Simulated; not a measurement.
SiC₃:
```yaml
crystal:
  lattice:
    - [2.80288, 0.00000, 0.00000]
    - [0.00000, 2.80288, 0.00000]
    - [0.00000, 0.00000, 4.11231]
  atoms:
    - { symbol: C, position: [0.00000, 0.00000, 0.00000] }
    - { symbol: C, position: [0.00000, 0.50000, 0.78806] }
    - { symbol: Si, position: [0.50000, 0.50000, 0.50000] }
    - { symbol: C, position: [0.50000, 0.00000, 0.21194] }
```

Relaxed with PBE. Special points in fractions of this cell's reciprocal vectors: Γ (0.000, 0.000, 0.000); X (0.000, 0.500, 0.000); M (0.500, 0.500, 0.000); Z (0.000, 0.000, 0.500); R (0.000, 0.500, 0.500); A (0.500, 0.500, 0.500).

Task: List the band energies nearest the valence-band maximum at these points for PBE (plane waves, PAW).

Result: In eV from the valence-band maximum; about four levels below and three above (degenerate sets whole), none deeper than 8.9 eV; points with the same levels are listed once.

```
k                          below           above
-  -----------------------------  --------------
Γ    -5.47 -5.47 -0.69 0.00 0.00  1.80 2.84 5.00
X        -6.46 -6.22 -4.05 -0.83  4.63 5.82 5.92
M        -6.14 -5.32 -5.32 -3.87  1.60 1.60 1.98
Z  -5.03 -5.03 -4.11 -1.42 -1.42  2.61 2.96 5.91
R        -3.93 -2.74 -2.31 -0.71  2.88 5.47 6.04
A        -7.12 -6.69 -6.69 -6.30  5.31 5.31 5.98
```

Space group P-4m2. The start of the workflow was typed in or built on a structure type; neither database checked (COD, Materials Project) lists it. Whether it is the stable phase at ambient conditions was not checked. The PBE relaxation kept the symmetry of its start; its stability against distortions is not shown here. Its formation energy is positive at this level, so the cell may be metastable or incomplete.

Potentials: the earlier of the program's two PAW sets.
